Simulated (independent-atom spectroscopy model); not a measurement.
**X-ray reflectivity of VO₂ / Ni / La₂O₃ / Si**

Calculated: specular X-ray reflectivity by Parratt recursion with Névot-Croce roughness and Henke factors; no beam divergence or background; θ is the grazing angle of incidence, not 2θ. Photon energy 17479.3 eV; layers from the top.

```tsv
layer	density (g/cm³)	thickness (nm)	roughness of its top (nm)
VO₂	3.99	2.28	0.42
Ni	8.77	7.46	0.62
La₂O₃	6.42	4.36	0.19
Si	2.33	substrate	0.7
```

(θ (°), log₁₀ R): (0.080, -0.01), (0.110, -0.02), (0.140, -0.05), (0.170, -0.13), (0.200, -0.37), (0.230, -0.96), (0.260, -1.71), (0.290, -2.18), (0.320, -2.89), (0.350, -3.48), (0.380, -2.82), (0.410, -2.73), (0.440, -2.90), (0.470, -3.09), (0.500, -3.17), (0.530, -3.30), (0.560, -3.64), (0.590, -4.45), (0.620, -4.97), (0.650, -4.17), (0.680, -3.95), (0.710, -3.88), (0.740, -3.88), (0.770, -3.96), (0.800, -4.20), (0.830, -4.80), (0.860, -6.29), (0.890, -4.74), (0.920, -4.37), (0.950, -4.30), (0.980, -4.43), (1.010, -4.77), (1.040, -5.41), (1.070, -6.28), (1.100, -5.48), (1.130, -5.16), (1.160, -5.09), (1.190, -5.18), (1.220, -5.42), (1.250, -5.79), (1.280, -5.93), (1.310, -5.70), (1.340, -5.54), (1.370, -5.53), (1.400, -5.66), (1.430, -5.91), (1.460, -6.15), (1.490, -6.14), (1.520, -5.98), (1.550, -5.89)

The reflectivity stays below one half from 0.2° on. Away from its ends the grid shows 6 minima deeper than 0.02 in log₁₀ R, and log₁₀ R is -5.9 at 1.55°.
